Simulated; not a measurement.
The relaxed structure here is a generated cell of Mn: the first start was made by placing the elements on the sites of a structure type, and the end was not matched to a known phase here, so it may be hypothetical.

A relaxed structure of Mn. Calculation: r2SCAN (plane waves to 500 eV, PAW, scalar-relativistic).

```
CELL_PARAMETERS angstrom
      4.44848     0.00000     0.00000
      0.00000     4.44848     0.00000
      0.00000     0.00000     4.44848
ATOMIC_POSITIONS crystal
  Mn 0.25000 0.00000 0.50000
  Mn 0.75000 0.00000 0.50000
  Mn 0.00000 0.50000 0.25000
  Mn 0.00000 0.50000 0.75000
  Mn 0.50000 0.25000 0.00000
  Mn 0.50000 0.75000 0.00000
  Mn 0.00000 0.00000 0.00000
  Mn 0.50000 0.50000 0.50000
```

Problem. Find the space group and the Wyckoff positions (tolerance 0.01 Å).

Solution. Space group Pm-3n (No. 223); a = 4.4485 Å, b = 4.4485 Å, c = 4.4485 Å, α = 90.00°, β = 90.00°, γ = 90.00°

```csv
atom,site,symmetry,x,y,z
Mn,6c,-4m.2,0.0000,0.5000,0.2500
Mn,2a,m-3.,0.0000,0.0000,0.0000
```

Problem. Give the shortest distances between elements (the closest pairs, up to four, under 3.6 Å).

Solution. Mn–Mn 2.22 Å.

* **Volume per atom**: 11.00 Å³
* **Band gap**: zero (metallic)
* **Density of states at the Fermi level**: about 0.74 states/eV/atom (0.05 eV Fermi–Dirac broadening, 11×11×11 k-mesh)
* **Magnetic moment**: net 0.93 μB/atom, ferromagnetic

Spin state reached: ferromagnetic (net 0.93 μB/atom), from parallel starting moments; other spin orders were not run from this start. r2SCAN tends to overstate moments in metals. The program's look for a lower electronic state was skipped, cut short or left open in this run.

The run could not lose the symmetry of its start, so the end can be a saddle point.

All atoms sit on sites fixed by symmetry, so only the cell could relax.
